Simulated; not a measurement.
**Pressure against volume: ScZn**

```
Sc Zn
1.0
     3.33402    0.00000    0.00000
     0.00000    3.33402    0.00000
     0.00000    0.00000    3.33402
Sc Zn
1 1
Direct
  0.00000 0.00000 0.00000
  0.50000 0.50000 0.50000
```

Structure from Materials Project entry mp-11566 (possibly hypothetical), not relaxed further.

Spin polarisation is left out, and whether a magnetic state lies lower isn't shown here.

Levels of theory: DFT, r2SCAN, all-electron LAPW, scalar-relativistic; DFT, r2SCAN, PAW with the program's default frozen-core files, scalar-relativistic.

For LAPW: a Γ-centred 12×12×12 k mesh, Fermi–Dirac smearing of 0.08 eV, basis error target 1 meV/atom, no spin polarisation. PAW takes a cutoff of 500 eV at this cell (files made with PBE, cores remade for this functional). The runs share mesh, smearing and spin set-up. Plane-wave (PAW) pressures include the program's estimate of the Pulay term.

The cell above is scaled evenly, with fractional coordinates and shape held.

**Question.** Estimate the equilibrium volume and bulk modulus that LAPW (all electrons) gives for this fixed shape.

**Answer.** V0 = 18.48 Å³/atom, B0 = 82 GPa, B0′ = 4.2, from a third-order Birch–Murnaghan fit to these pressures:
```json
{"V/V(cell)": "0.9500", "V (Å³/atom)": "17.603", "P, LAPW (GPa)": "4.39", "P, PAW (GPa)": "4.38", "free energy over the lowest listed, PAW (meV/atom)": "11.4"}
{"V/V(cell)": "0.9750", "V (Å³/atom)": "18.067", "P, LAPW (GPa)": "1.93", "P, PAW (GPa)": "1.92", "free energy over the lowest listed, PAW (meV/atom)": "2.4"}
{"V/V(cell)": "1.0000", "V (Å³/atom)": "18.530", "P, LAPW (GPa)": "-0.23", "P, PAW (GPa)": "-0.24", "free energy over the lowest listed, PAW (meV/atom)": "0.0"}
{"V/V(cell)": "1.0250", "V (Å³/atom)": "18.993", "P, LAPW (GPa)": "-2.13", "P, PAW (GPa)": "-2.13", "free energy over the lowest listed, PAW (meV/atom)": "3.5"}
{"V/V(cell)": "1.0500", "V (Å³/atom)": "19.456", "P, LAPW (GPa)": "-3.79", "P, PAW (GPa)": "-3.80", "free energy over the lowest listed, PAW (meV/atom)": "12.1"}
```

PAW's V0 lies -0.01 % from the all-electron value and its B0 0.1 %. Symmetry fixes shape and coordinates here, so this is the relaxed modulus.

Timing: 10 timed runs behind this (inputs of 2 atoms) took 6.9 to 18 s of wall time each (median 14 s), on one thread (processor not recorded). The program was a development build.
